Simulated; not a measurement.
## CaGaN, first-principles data

CaGaN:
```yaml
crystal:
  lattice:
    - [3.59031, 0.00000, 0.00000]
    - [0.00000, 3.59031, 0.00000]
    - [0.00000, 0.00000, 7.56350]
  atoms:
    - { symbol: Ca, position: [0.50000, 0.00000, 0.64850] }
    - { symbol: Ca, position: [0.00000, 0.50000, 0.35150] }
    - { symbol: Ga, position: [0.00000, 0.50000, 0.91673] }
    - { symbol: Ga, position: [0.50000, 0.00000, 0.08327] }
    - { symbol: N, position: [0.00000, 0.50000, 0.67050] }
    - { symbol: N, position: [0.50000, 0.00000, 0.32950] }
```

Space group P4/nmm (No. 129); conventional cell a = 3.590 Å, b = 3.590 Å, c = 7.564 Å, α = 90.00°, β = 90.00°, γ = 90.00°.

Method: plane-wave PAW PBE. Geometry: relaxed at this level of theory. Other levels are named where they apply.

Cell and energy:

```yaml
volume_per_atom: 16.25 Å³
density: 4.22 g/cm³
Formation energy from the elements (no fitted shifts): -0.70 eV/atom
```

Electronic structure:

```yaml
electronic_character: metallic (no gap)
Density of states at the Fermi level: 0.15 states/eV per atom (mean over ±0.08 eV)
Gap with spin–orbit coupling: none (metallic)
```

Mechanics:

```yaml
Bulk modulus (Birch–Murnaghan fit): 73.1 GPa
Pressure derivative B′: 5.0
```

Phonons:

```yaml
highest_zone_centre_frequency: 689 cm⁻¹
zone_centre_stability: no imaginary mode at Γ
```

Charges:

```yaml
bader_charges: Ca +1.42, Ga +0.27, N -1.69 e
```

The workflow started from a Materials Project entry (that database holds measured and hypothetical structures alike); the Crystallography Open Database files this formula in space group No. 129, but the cells were not matched. Whether it is the stable phase at ambient conditions was not checked. The cell was relaxed with PBE under the symmetry of its start. As this level gives no gap, phonon frequencies hold no LO–TO term and depend on the k-mesh and smearing (Fermi–Dirac, 0.1 eV here). The references are the lowest solids computed at this level, not always the standard phases (solids in place of the gases). Spin–orbit coupling is left out wherever it is not named.

Potentials: the later of the program's two PAW sets.
